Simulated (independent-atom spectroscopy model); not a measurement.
X-ray reflectivity of GaAs / TiO₂ / Co / Be / SrTiO₃

Model calculation of the specular X-ray reflectivity by Parratt recursion with Névot-Croce roughness and Henke factors; no beam divergence or background; θ is the grazing angle of incidence, not 2θ. Photon energy 6930.3 eV; layers from the top.

```csv
layer,density (g/cm³),thickness (nm),roughness of its top (nm)
GaAs,4.73,8.02,0.35
TiO₂,3.83,1.85,0.41
Co,7.78,24.7,0.62
Be,1.76,39.1,0.98
SrTiO₃,5.12,substrate,0.83
```

| θ (°) | log₁₀ R |
| --- | --- |
| 0.07 | -0.01 |
| 0.09 | -0.01 |
| 0.11 | -0.01 |
| 0.13 | -0.01 |
| 0.15 | -0.02 |
| 0.17 | -0.02 |
| 0.19 | -0.02 |
| 0.21 | -0.03 |
| 0.23 | -0.03 |
| 0.25 | -0.03 |
| 0.27 | -0.04 |
| 0.29 | -0.05 |
| 0.31 | -0.05 |
| 0.33 | -0.07 |
| 0.35 | -0.08 |
| 0.37 | -0.11 |
| 0.39 | -0.16 |
| 0.41 | -0.26 |
| 0.43 | -0.49 |
| 0.45 | -0.83 |
| 0.47 | -0.91 |
| 0.49 | -1.80 |
| 0.51 | -1.16 |
| 0.53 | -0.84 |
| 0.55 | -1.10 |
| 0.57 | -1.30 |
| 0.59 | -1.47 |
| 0.61 | -3.05 |
| 0.63 | -1.49 |
| 0.65 | -1.27 |
| 0.67 | -1.57 |
| 0.69 | -1.88 |
| 0.71 | -1.94 |
| 0.73 | -2.69 |
| 0.75 | -2.56 |
| 0.77 | -2.07 |
| 0.79 | -2.32 |
| 0.81 | -3.11 |
| 0.83 | -3.14 |
| 0.85 | -3.06 |
| 0.87 | -2.48 |
| 0.89 | -2.29 |
| 0.91 | -2.58 |
| 0.93 | -3.13 |
| 0.95 | -2.86 |
| 0.97 | -3.24 |
| 0.99 | -3.19 |
| 1.01 | -2.43 |
| 1.03 | -2.33 |
| 1.05 | -2.59 |
| 1.07 | -2.74 |
| 1.09 | -2.69 |
| 1.11 | -3.07 |
| 1.13 | -3.64 |
| 1.15 | -2.90 |
| 1.17 | -2.80 |
| 1.19 | -3.09 |
| 1.21 | -3.20 |
| 1.23 | -3.15 |
| 1.25 | -3.60 |

The reflectivity stays below one half from 0.43° on. Away from its ends the grid shows 9 minima deeper than 0.02 in log₁₀ R, and log₁₀ R is -3.6 at 1.25°. Above the critical angle this step would barely resolve the fastest fringes.
